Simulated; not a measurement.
CeTaN₃ (cubic perovskite, space group No. 221) at seven volumes, plane-wave PAW PBEsol, scaled uniformly. One row is withheld.

| V (Å³/atom) | P (GPa) |
|---|---|
| 11.789 | 26.42 |
| 12.177 | ? |
| 12.566 | 7.51 |
| 12.954 | 0.01 |
| 13.343 | -6.41 |
| 13.732 | -11.90 |
| 14.120 | -16.60 |

Q: Fit the shown pressures and predict the withheld one.

A: Third-order Birch–Murnaghan: P = (3/2)B₀(x^(7/2) − x^(5/2))[1 + (3/4)(B′ − 4)(x − 1)] with x = (V₀/V)^(2/3). Least squares on the six rows gives V₀ = 12.955 Å³/atom, B₀ = 230.4 GPa, B′ = 4.13. At V = 12.177, x = 1.0422 and P = 16.22 GPa. The run itself gave 16.24 GPa.

Space group Pm-3m (cubic perovskite). The start of the workflow was typed in or built on a structure type; neither database checked (COD, Materials Project) lists it. Whether it is the stable phase at ambient conditions was not checked. Symmetry was held in the PBEsol relaxation. At this level the phase is dynamically unstable (imaginary phonons). The workflow began spin-polarised and lost its moments. The 4f shell is in the valence. No Hubbard U is applied. Spin–orbit coupling is left out wherever it is not named.

Potentials: the earlier of the program's two PAW sets. The files were generated under PBE; for other functionals the program regenerates the frozen cores, and for LDA and PBEsol the local potential too.
